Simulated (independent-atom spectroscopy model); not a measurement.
**KMnSb: microprobe k-ratios**

Material: KMnSb, density 4.119 g/cm³ (from a cell in the Crystallography Open Database). k-ratios are calculated against notional pure-element standards by Monte Carlo with 8000 tracks; absorption is included, secondary fluorescence is not, and H to Be give no line.

Beam 10 keV at normal incidence, take-off angle 40°.

```
 line  mass share (%)  k-ratio  k / mass fraction  escaping fraction  mean depth (nm)
 K Kα            18.1    0.210               1.16               0.95              180
Mn Kα            25.5    0.272               1.07               0.97              130
Sb Lα            56.4    0.517               0.92               0.96              170
```

Run: 0.43 s of CPU time on 1 thread of Intel(R) Xeon(R) Processor @ 2.60GHz (shared host), peak memory 0.87 GiB. The time includes the standards where they had not yet been cached.
